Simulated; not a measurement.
Given:

AlN (CsCl type, space group No. 221), a = 2.5936 Å, b = 2.5936 Å, c = 2.5936 Å, α = 90.00°, β = 90.00°, γ = 90.00°.

This is the PBEsol-relaxed structure.

### Question
All from plane-wave PAW PBEsol, unless another level is named. Estimate the electronic character.

### Answer
metallic (no gap).

### Question
Predict the density of states at the Fermi level.

### Answer
0.25 states/eV per atom (mean over ±0.08 eV).

### Question
Give the formation energy from the elements (no fitted shifts).

### Answer
0.20 eV/atom.

Space group Pm-3m (CsCl type). The cell is a constructed one: a structure type filled with these elements; neither database checked (COD, Materials Project) lists it. It is not the phase usual at ambient conditions (space group No. 186, 216). The PBEsol relaxation kept the symmetry of its start. At this level the phase is dynamically unstable (imaginary phonons). The references are the lowest solids computed at this level, not always the standard phases (solids in place of the gases).

Potentials: the later of the program's two PAW sets.
